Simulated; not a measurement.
Task: Free-standing sheets of CaSe, square layer and PbS, square layer are relaxed with r²SCAN+D4 (plane waves, PAW), and their levels computed with HSE06. Aligned at the vacuum level, what band offsets and what type of junction result?

Result: CaSe: VBM -5.43, CBM -2.07 eV; PbS: VBM -4.82, CBM -2.44 eV. Valence offset 0.61 eV (PbS higher), conduction offset 0.37 eV (PbS lower): type I (straddling).

Natural alignment of Kohn–Sham levels: no interface dipole, strain or quasiparticle shift.

All cells were relaxed under the symmetry of their starts (and spin orders); stability against distortions was not tested throughout. Spin–orbit coupling is left out wherever it is not named. Constructed layers (a layer type filled with these elements): CaSe, square layer.

Potentials: the later of the program's two PAW sets.

Edges and masses are those of Kohn–Sham bands, whose gap is no quasiparticle gap.
